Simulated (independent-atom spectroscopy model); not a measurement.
# X-ray reflectivity of SiO₂ / Al₂O₃ / Pd / Si

Simulated: specular X-ray reflectivity by Parratt recursion with Névot-Croce roughness and Henke factors; no beam divergence or background; θ is the grazing angle of incidence, not 2θ. Photon energy 8047.8 eV; layers from the top.

```tsv
layer	density (g/cm³)	thickness (nm)	roughness of its top (nm)
SiO₂	1.87	1.74	0.58
Al₂O₃	3.38	31	0.58
Pd	11.34	14.4	0.9
Si	2.33	substrate	0.39
```

(θ (°), log₁₀ R): (0.070, 0.00), (0.090, 0.00), (0.110, 0.00), (0.130, -0.01), (0.150, -0.01), (0.170, -0.01), (0.190, -0.01), (0.210, -0.01), (0.230, -0.02), (0.250, -0.03), (0.270, -0.06), (0.290, -0.42), (0.310, -0.11), (0.330, -0.11), (0.350, -0.21), (0.370, -0.23), (0.390, -0.17), (0.410, -0.20), (0.430, -0.31), (0.450, -0.45), (0.470, -0.50), (0.490, -0.62), (0.510, -1.01), (0.530, -1.92), (0.550, -3.00), (0.570, -2.27), (0.590, -1.62), (0.610, -1.33), (0.630, -1.32), (0.650, -1.51), (0.670, -1.78), (0.690, -1.87), (0.710, -1.96), (0.730, -2.33), (0.750, -3.45), (0.770, -3.14), (0.790, -2.68), (0.810, -2.65), (0.830, -2.52), (0.850, -2.27)

The reflectivity stays below one half from 0.43° on. Away from its ends the grid shows 4 minima deeper than 0.02 in log₁₀ R, and log₁₀ R is -2.3 at 0.85°.
